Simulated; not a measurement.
LiCl (rock salt), relaxed with LDA (plane waves, PAW): a = b = c = 4.964 Å, α = β = γ = 90.00°.

```
Property                              Value
------------------------------------  -----
gap (eV)                               6.48
ΔH_f (eV/atom)                        -1.89
B₀ by P(V) fit (GPa)                   40.8
K_Hill (GPa)                           40.9
G_Hill (GPa)                           27.5
ε∞                                     3.18
ε0                                     10.4
highest Γ mode, no LO–TO term (cm⁻¹)    228
electron conductivity mass (mₑ)        0.42
Θ_D (K)                                 459
```

**Question.** The same phase is relaxed and computed with r²SCAN in the same code. What are the cell and these values now?

**Answer.** a = b = c = 5.1117 Å, α = β = γ = 90.00°.

- gap (eV) = 7.29
- ΔH_f (eV/atom) = -2.02
- B₀ by P(V) fit (GPa) = 34.7
- K_Hill (GPa) = 34.8
- G_Hill (GPa) = 23.9
- ε∞ = 2.83
- ε0 = 12.3
- highest Γ mode, no LO–TO term (cm⁻¹) = 192
- electron conductivity mass (mₑ) = 0.47
- Θ_D (K) = 434

Both cells were relaxed under the symmetry of rock salt.

Potentials: the earlier of the program's two PAW sets. The files were generated under PBE; for other functionals the program regenerates the frozen cores, and for LDA and PBEsol the local potential too.

The program is a plane-wave DFT code.

Formation energies count from the lowest solids of the elements computed at the same level, not from gases.
